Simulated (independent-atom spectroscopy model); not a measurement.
## X-ray reflectivity of Fe / Ni / VO₂ / MoS₂ / Si

Simulated: specular X-ray reflectivity by Parratt recursion with Névot-Croce roughness and Henke factors; no beam divergence or background; θ is the grazing angle of incidence, not 2θ. Photon energy 8047.8 eV; layers from the top.

| layer | density (g/cm³) | thickness (nm) | roughness of its top (nm) |
| --- | --- | --- | --- |
| Fe | 7.37 | 5.99 | 0.41 |
| Ni | 8.2 | 28.2 | 0.78 |
| VO₂ | 4.19 | 2.01 | 0.6 |
| MoS₂ | 4.68 | 19.7 | 0.13 |
| Si | 2.33 | substrate | 0.55 |

(θ (°), log₁₀ R): (0.070, -0.02), (0.090, -0.03), (0.110, -0.03), (0.130, -0.04), (0.150, -0.05), (0.170, -0.05), (0.190, -0.06), (0.210, -0.07), (0.230, -0.08), (0.250, -0.09), (0.270, -0.11), (0.290, -0.12), (0.310, -0.14), (0.330, -0.17), (0.350, -0.20), (0.370, -0.28), (0.390, -0.57), (0.410, -1.00), (0.430, -0.96), (0.450, -1.38), (0.470, -1.71), (0.490, -1.14), (0.510, -1.28), (0.530, -2.08), (0.550, -1.77), (0.570, -1.57), (0.590, -1.65), (0.610, -1.71), (0.630, -2.01), (0.650, -2.48), (0.670, -1.90), (0.690, -1.73), (0.710, -1.98), (0.730, -2.51), (0.750, -2.50), (0.770, -2.40), (0.790, -2.36), (0.810, -2.23), (0.830, -2.28), (0.850, -2.79)

The reflectivity stays below one half from 0.39° on. Away from its ends the grid shows 5 minima deeper than 0.02 in log₁₀ R, and log₁₀ R is -2.8 at 0.85°. Above the critical angle this step would barely resolve the fastest fringes.
